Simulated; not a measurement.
FeBiO3:
```
FeBiO3
1.0
    2.78773     1.60950     4.66518
   -2.78773     1.60950     4.66518
    0.00000    -3.21900     4.66518
Fe Bi O
2 2 6
Direct
  0.02110   0.02110   0.02110
  0.52110   0.52110   0.52110
  0.73844   0.73844   0.73844
  0.23844   0.23844   0.23844
  0.30965   0.78360   0.78360
  0.78360   0.78360   0.30965
  0.78360   0.30965   0.78360
  0.80965   0.28360   0.28360
  0.28360   0.28360   0.80965
  0.28360   0.80965   0.28360
```
The run is spin-polarised.

Relaxed with PBEsol; the run ended antiferromagnetic.

Give charges and volumes of the independent atoms from Bader basins, PBEsol (plane waves, PAW).



| atom | Bader charge (e) | Bader volume (Å³) |
|---|---|---|
| Fe1 | +1.65 | 7.9 |
| Fe2 | +1.65 | 7.9 |
| Bi3 | +1.82 | 18.9 |
| O5 | -1.16 | 12.0 |
| O8 | -1.16 | 12.0 |

The final moments in the Bader basins of Fe1 and Fe2 are -3.69 and +3.69 μB.

Space group R3m. The first step of the workflow began from a Materials Project structure, measured or hypothetical; the Crystallography Open Database copy checked does not list it. It is not the phase usual at ambient conditions (space group No. 161). The PBEsol relaxation kept the symmetry of its start, as lowered by the spin order; whether a distortion lowers the energy is not shown. The final state is antiferromagnetic, chosen from 5 collinear starts compared on coarse meshes (ties went to the first, and starts can fall back to one state), not a proven ground state. No Hubbard U is applied. Scalar-relativistic: spin–orbit coupling is off unless named, which matters more the heavier the elements.

Potentials: the later of the program's two PAW sets.
